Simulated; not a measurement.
Level of theory: DFT PBE, scalar-relativistic, plane waves, PAW. All cells share a 420 eV cutoff and Γ-centred k meshes spaced about 0.3 Å⁻¹ or finer (0.25 for metals, 2π included). No spin polarisation.

The zero of energy is the elements' standard structures at the same level (O₂ as a molecule); no fitted shifts are applied. The references include grey tin.

These are static total energies at zero pressure. Kohn–Sham gaps at this level usually fall short of measured ones.

The competitors are the elements and 14 reference phases of this chemical system (from databases or known types, among them Sn2O, Sn3O, Sn3O4, SnO, SnO2, Zn2Sn, Zn2SnO4, Zn3Sn), relaxed at the same level; other known phases may be missing.

Q: Suggest a crystal containing Zn, Sn and O that lies within 0.1 eV/atom of the hull of database phases or under it, and is metallic.

A: Zn3SnO3, space group R3m (No. 160), at -1.128 eV/atom against the elements, with no gap on its mesh. Zn on its first site has 4 O at 2.00 Å; Zn on its second site is surrounded by 4 O at 2.00–2.01 Å; Sn has 1 O at 2.25 Å and 1 Zn at 2.83 Å; O on its first site is surrounded by 3 Zn at 2.00 Å and 1 Sn at 2.25 Å; 3 more sites not described.

```
CELL_PARAMETERS angstrom
1.63792 0.94565 11.06895
-1.63792 0.94565 11.06895
0.00000 -1.89130 11.06895
ATOMIC_POSITIONS crystal
Zn 0.66620 0.66620 0.66620
Zn 0.25301 0.25301 0.25301
Zn 0.50569 0.50569 0.50569
Sn 0.42043 0.42043 0.42043
O 0.35274 0.35274 0.35274
O 0.60603 0.60603 0.60603
O 0.19238 0.19238 0.19238
```

The lowest competing mixture:

```csv
phase,space group,source,share of atoms,ΔE_f (eV/atom)
Sn,-,element,0.1429,0.000
ZnO,P6_3mc (No. 186),COD,0.8571,-1.424
```

The candidate lies 93 meV/atom above it. The candidate matches no cell in the subsets of the Crystallography Open Database and the Materials Project at hand. It is metastable at best. Phonons aren't part of this comparison. The answer needn't be unique; the calculation gave this one.
